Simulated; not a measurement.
**Equation of state of PbSb under BLYP+D4**

The structure is cubic, space group Fm-3m (No. 225). The conventional cell has a = 6.322 Å, b = 6.322 Å, c = 6.322 Å, α = 90.00°, β = 90.00°, γ = 90.00°. Around Pb (site symmetry m-3m) lie 6 Sb at 3.16 Å. Around Sb (site symmetry m-3m) lie 6 Pb at 3.16 Å.

The cell comes from a database or a generator and needn't be the stable form of this composition.

The cell was scaled at fixed shape and fractions and run with an electronic-structure code, all-electron LAPW, relativistic spinors; BLYP+D4, k mesh 5 × 5 × 5 on the cell of 2 atoms, gaussian occupations of 0.05 eV, spin-orbit coupling, no magnetisation. Energies are those that the program minimises, any entropy of the smearing included.

| V (Å³/atom) | energy over the lowest row (meV/atom) |
| --- | --- |
| 29.6963 | 27.66 |
| 30.3281 | 14.64 |
| 30.9599 | 5.99 |
| 31.5918 | 1.24 |
| 32.2236 | 0.00 |
| 32.8554 | ? |
| 33.4873 | 6.62 |

Problem. Fit the third-order Birch-Murnaghan form, give V0, B0 and B′, and predict the energy left open.

Solution. With y = (V0/V)^(2/3), E = E0 + (9 V0 B0/16) [(y - 1)³ B′ + (y - 1)² (6 - 4y)]. Least squares through the rows shown give V0 = 32.1463 Å³/atom, E0 = -0.02 meV, B0 = 41.04 GPa (1 eV/Å³ = 160.218 GPa) and B′ = 4.54, with a largest miss of 0.01 meV. At V = 32.8554 the form with these constants gives 1.90 meV; the run gave 1.90 meV an atom.

The BLYP+D4 equation of state with spin-orbit coupling behind this (2 atoms in its input) needed 5.4 min of wall time on one thread of Arm Neoverse V1. The host was shared, and the program was a development build.
